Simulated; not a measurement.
NbCuN₂:
```xyz
4
Lattice="1.5607 0.9011 5.7667 -1.5607 0.9011 5.7667 0.0000 -1.8021 5.7667" Properties=species:S:1:pos:R:3 pbc="T T T"
Nb     0.0000     0.0000     8.6500
Cu     0.0000     0.0000     0.0000
N      0.0000     0.0000     1.8217
N      0.0000     0.0000    15.4784
```

Relaxed with PBEsol. Special points in fractions of this cell's reciprocal vectors: Γ (0.000, 0.000, 0.000); T (0.500, 0.500, 0.500); H2 (0.817, 0.183, 0.500); H0 (0.500, -0.183, 0.183); L (0.500, 0.000, 0.000); S0 (0.341, -0.341, 0.000); S2 (0.659, 0.000, 0.341); F (0.500, 0.000, 0.500).

List the band energies nearest the valence-band maximum at these points for plane-wave PAW PBEsol.

In eV from the valence-band maximum; about four levels below and three above (degenerate sets whole), none deeper than 8.9 eV; points with the same levels are listed once.

| k | below | above |
|---|---|---|
| Γ | -1.99 -1.99 -1.04 -1.04 | 0.71 0.71 1.19 |
| T | -2.12 -2.12 0.00 0.00 | 0.65 0.65 2.71 |
| H2 | -1.99 -1.63 -1.00 -0.73 | 1.00 2.57 2.80 |
| L | -1.63 -1.03 -0.55 -0.45 | 0.14 2.59 2.85 |
| S0 | -2.00 -1.67 -0.94 -0.73 | 0.98 2.64 2.79 |
| F | -1.91 -1.77 -1.63 -0.99 | 0.97 2.59 2.84 |

Space group R-3m. The start of the workflow was typed in or built on a structure type; neither database checked (COD, Materials Project) lists it. Whether it is the stable phase at ambient conditions was not checked. Symmetry was held in the PBEsol relaxation; of distortions, only those at the zone centre were tested. The workflow began spin-polarised and lost its moments. Scalar-relativistic: spin–orbit coupling is off unless named, which matters more the heavier the elements.

Potentials: the earlier of the program's two PAW sets. The files were generated under PBE; for other functionals the program regenerates the frozen cores, and for LDA and PBEsol the local potential too.
